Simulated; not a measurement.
According to PBE in a plane-wave PAW code, CaO in the zinc blende structure (F-43m) relaxes to a = 5.243 Å. Ca has 4 nearest neighbours from 2.27 Å (tetrahedral); O has 4 nearest neighbours from 2.27 Å (tetrahedral). Against the elements it lies at -2.75 eV/atom, with no fitted shifts.

The Kohn–Sham gap is 3.28 eV (indirect). The valence maximum lies at W and the conduction minimum at Γ. The electron mass is 0.43 mₑ (isotropic).

An equation-of-state fit gives a bulk modulus of 75.8 GPa.

The start of the workflow was typed in or built on a structure type; neither database checked (COD, Materials Project) lists it. It is not the phase usual at ambient conditions (space group No. 225). The cell was relaxed with PBE under the symmetry of its start; its stability against distortions is not shown here. The references are the lowest solids computed at this level, not always the standard phases (solids in place of the gases).

Potentials: the earlier of the program's two PAW sets.
